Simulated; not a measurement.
# C$_{3}$S$_{2}$: reading a single point

```
S C
1.0
     2.57012    2.50042    0.00000
     2.57012   -2.50042    0.00000
    -1.30561    0.00000   -5.14266
S C
2 3
Direct
  0.80870 0.80870 0.20110
  0.19130 0.19130 0.79890
  0.29890 0.29890 0.26150
  0.70110 0.70110 0.73850
  0.50000 0.50000 0.50000
```

Level: PBE, no spin polarisation; 420 eV; 7×7×5 Γ-centred mesh; methfessel-paxton occupations (width 0.0269 eV); the program, fixed geometry.

Is there a gap?

It is a metal, with about 3.1 states/eV a cell as the mean within 0.25 eV of the Fermi level, mostly S p (54 %) and C p (33 %).

Which atom feels the largest force, and which way?

The largest is on C3 (and as large on other atoms): 1.64 eV/Å, components (0.52, 0.00, -1.55). It makes 12° with the line to a nearest neighbour, C5 at 1.42 Å, pointing towards it.

Is the cell too large or too small?

The pressure is -15.4 GPa (compression positive), so with the atoms held at these fractions the cell would first shrink; the forces are large, so a full relaxation may end otherwise. The principal stresses -36.4, -7.0, -2.7 GPa differ, so its shape would change too.

Is it stable against the elements?

2.19 eV an atom against the elements' usual phases (free molecules for gases, crystals otherwise, with no correction for O₂ or N₂), so at this geometry it isn't bound against them. Relaxing would lower it.

Origin: a known structure type with other elements, at an estimated volume, so it need not be a known compound. Caveats: many states at the Fermi level without spin polarisation, so a magnetic state may lie lower; atoms or cell far from equilibrium.

Timing: the run behind this (5 atoms in its input) took 33 s of wall time on one thread (processor not recorded). The program was a development build.
